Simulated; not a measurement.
**AlRu₂C in P6₃/mmc**

Space group P6₃/mmc (No. 194); a = b = 2.905 Å, c = 13.358 Å, α = β = 90.00°, γ = 120.00°

| atom | site | symmetry | x | y | z |
|---|---|---|---|---|---|
| Al | 2d | -6m2 | 0.6667 | 0.3333 | 0.2500 |
| Ru | 4f | 3m. | 0.3333 | 0.6667 | 0.0950 |
| C | 2a | -3m. | 0.0000 | 0.0000 | 0.0000 |

Decompose the zone-centre vibrations into irreducible representations and say which are IR or Raman active.

Point group 6/mmm, 8 atoms in the primitive cell, 24 modes. Γ = A1g + 2B1g + E1g + 2E2g + 3A2u + 2B2u + 3E1u + 2E2u. Acoustic: A2u + E1u. IR active: 2A2u + 2E1u. Raman active: A1g + E1g + 2E2g. Silent: 2B1g + 2B2u + 2E2u. (Labels as in phonopy's character tables, standard setting.)

Cell and atoms are relaxed ones (PBE, not spin-polarised, no dispersion term). The cell is a decorated prototype, which may or may not be a known phase. Analysis: spglib and pymatgen, 0.01 Å.
